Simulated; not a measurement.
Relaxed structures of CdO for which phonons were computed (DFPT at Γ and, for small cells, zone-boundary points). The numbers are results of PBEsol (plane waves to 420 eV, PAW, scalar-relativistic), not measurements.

```json
[
 {"structure": "P4₂/mmc, tP4", "E − E(Fm-3m, cF8, rock salt type) (eV/atom)": "0.23", "V (Å³/atom)": "15.83"},
 {"structure": "P6₃/mmc, hP4, NiAs type", "E − E(Fm-3m, cF8, rock salt type) (eV/atom)": "0.09", "V (Å³/atom)": "13.10"},
 {"structure": "Fm-3m, cF8, rock salt type", "E − E(Fm-3m, cF8, rock salt type) (eV/atom)": "0.00", "V (Å³/atom)": "12.90"}
]
```

Q: Which of them are dynamically unstable at the sampled points?

A: 
- P4₂/mmc, tP4: weakly unstable, lowest mode about 35i cm⁻¹ (14×14×8 k-mesh)
- P6₃/mmc, hP4, NiAs type: nothing beyond 15i cm⁻¹
- Fm-3m, cF8, rock salt type: nothing beyond 15i cm⁻¹

Probably no minimum, since a slightly shaken restart fell lower: P4₂/mmc, tP4 (by 0.23 eV/atom, to Fm-3m).  1 generated cell of layers, chains or molecules, poorly bound without dispersion, is left out. Each run could gain symmetry but not lose that of its start, so entries can be saddle points. From databases, or of a type measured for this composition: Fm-3m, cF8, rock salt type; the others are generated cells (placed on structure types, drawn at random, substituted or restacked) that were not matched to a known phase here. Energies are at zero temperature and pressure, without zero-point motion. Each cell has its own k-point mesh; energy differences are given only to the digits this allows. No spin polarisation in the result.
